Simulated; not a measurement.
## Energy ranking of Cd₂SO structures

These are results of an electronic-structure code, DFT PBE, scalar-relativistic, plane waves, PAW, not measurements. All cells share a 420 eV cutoff and Γ-centred k meshes spaced at most about 0.3 Å⁻¹ (about 0.25 or finer for metals, 2π included). No spin polarisation.

The zero of energy is the elements' standard structures at the same level (O₂ as a molecule); no fitted shifts are applied.

All energies are static (0 K, no zero-point motion). Only the structures computed here compete, so a lower one can exist. The k mesh leaves some 4 meV/atom of noise in the energy of each metallic cell. Weakly bound directions are ill-defined at this level, which has no dispersion term (I4/mmm), and this can change margins and order among such cells. Kohn–Sham gaps at this level usually fall short of measured ones. The zero gap of P-4m2, P3m1 at 21.2 Å³/atom, R3m, P3m1 at 19.1 Å³/atom, P3m1 at 19.4 Å³/atom and others may come from the functional, which often closes small gaps. The reference form of S is held partly by dispersion forces, which this level lacks.

Invented guesses were relaxed alike, and ends that match in structure were merged. ΔE counts from the first row. Coordination counts O or S atoms around Cd (for each partner element, those within 1.25 times its shortest distance or 1.15 times the sum of covalent radii, where it is the nearest in units of that sum or under 1.3; a slash parts the counts of unlike sites). The ends were matched against large subsets of the Crystallography Open Database and the Materials Project, so a missing match doesn't prove that a structure is unreported.

```
 #                         reached from  type and space group  atoms  Å³/atom  coordination  ΔE (meV/atom)  gap on mesh (eV)  in databases
 1  a cell proposed by chemical analogy       Pna2_1 (No. 33)     16     20.9          Cd 4              0              0.48      no match
 2  a cell proposed by chemical analogy       I-42d (No. 122)      8     20.9          Cd 4             14              0.25      no match
 3  a cell proposed by chemical analogy       P-4m2 (No. 115)      4     21.0          Cd 4             44              0.00      no match
 4                   Cd2TeS type (P3m1)        P3m1 (No. 156)      4     21.2          Cd 4             69              0.00      no match
 5                   Ga2BiAs type (R3m)         R3m (No. 160)      4     21.1          Cd 4             74              0.00      no match
 6                  DyAgTe2 type (P3m1)        P3m1 (No. 156)      4     19.1        Cd 4/6             85              0.00      no match
 7                  LuCuSe2 type (P3m1)        P3m1 (No. 156)      4     19.4        Cd 3/4            198              0.00      no match
 8              TbSnPt2 type (P6_3/mmc)    P6_3/mmc (No. 194)      8     17.3          Cd 6            202              0.00      no match
 9                  TiVAs2 type (P-3m1)       P-3m1 (No. 164)      4     17.1          Cd 6            248              0.00      no match
10                Mg2AgPd type (P4/mmm)      P4/mmm (No. 123)      4     16.2          Cd 8            606              0.00      no match
11                          random cell      I4/mmm (No. 139)      4     52.7          Cd 2            765              0.86      no match
```

The lowest: Space group Pna2_1 (No. 33), orthorhombic, a = 6.796 Å, b = 7.797 Å, c = 6.315 Å. Cd on its first site has 2 O at 2.22–2.23 Å and 2 S at 2.55–2.56 Å; Cd on its second site has 2 O at 2.23–2.24 Å and 2 S at 2.57–2.58 Å; around S lie 4 Cd at 2.55–2.58 Å; O is surrounded by 4 Cd at 2.22–2.24 Å. Its energy over the elements is −0.815 eV/atom. A negative formation energy is needed for stability but isn't enough: competing phases decide. An observed structure of this formula, if there is one, may be missing.

```cif
data_structure
_symmetry_space_group_name_H-M 'P 1'
_symmetry_Int_Tables_number 1
_cell_length_a 6.7958
_cell_length_b 7.7969
_cell_length_c 6.3153
_cell_angle_alpha 90.000
_cell_angle_beta 90.000
_cell_angle_gamma 90.000
_cell_volume 334.62
loop_
_atom_site_label
_atom_site_type_symbol
_atom_site_fract_x
_atom_site_fract_y
_atom_site_fract_z
_atom_site_occupancy
Cd1 Cd 0.94489 0.89511 0.85184 1
Cd2 Cd 0.89010 0.35339 0.90611 1
Cd3 Cd 0.44489 0.60489 0.85184 1
Cd4 Cd 0.39010 0.14661 0.90611 1
Cd5 Cd 0.05511 0.10489 0.35184 1
Cd6 Cd 0.10990 0.64661 0.40611 1
Cd7 Cd 0.55511 0.39511 0.35184 1
Cd8 Cd 0.60990 0.85339 0.40611 1
S1 S 0.90394 0.38006 0.49984 1
S2 S 0.40394 0.11994 0.49984 1
S3 S 0.59606 0.88006 0.99984 1
S4 S 0.09606 0.61994 0.99984 1
O1 O 0.07416 0.12804 0.00021 1
O2 O 0.57416 0.37196 0.00021 1
O3 O 0.92584 0.87196 0.50021 1
O4 O 0.42584 0.62804 0.50021 1
```

The second: Space group I-42d (No. 122), tetragonal, a = 5.532 Å, c = 10.937 Å. Cd is surrounded by 2 O at 2.24 Å and 2 S at 2.56 Å; around S lie 4 Cd at 2.56 Å; O is surrounded by 4 Cd at 2.24 Å. Counting O or S atoms around Cd, the first and the second both have Cd 4. Cells relaxed within their symmetry can be saddle points. Some types were kept out of the candidates beforehand, so the set may lack a known form.
